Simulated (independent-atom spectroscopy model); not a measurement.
## Electron backscattering and penetration of LaGe₂

Material: LaGe₂, density 6.445 g/cm³ (from a DFT-relaxed cell). Simulated by single-scattering Monte Carlo in a thick homogeneous target (6000 tracks per energy, so values carry statistical noise): Dirac partial-wave elastic cross sections of free atoms and continuous slowing down by the Joy-Luo formula, without straggling or secondary electrons. Tracks are followed down to 3 % of the beam energy or 100 eV, whichever is larger.

Beam tilt 0° from the normal.

```
beam (keV)  backscatter coefficient  mean exit energy / beam energy  depth holding 99 % of tracks (nm)  median deposition depth (nm)  radius holding 90 % of exits (nm)
        20                     0.37                            0.73                               1500                           440                                810
        30                     0.39                            0.73                               2800                           850                               1600
        50                     0.38                            0.72                               6800                          2000                               3800
```

Run: 3.9 s of CPU time on 1 thread of Intel(R) Xeon(R) Processor @ 2.60GHz (shared host), peak memory 0.87 GiB.
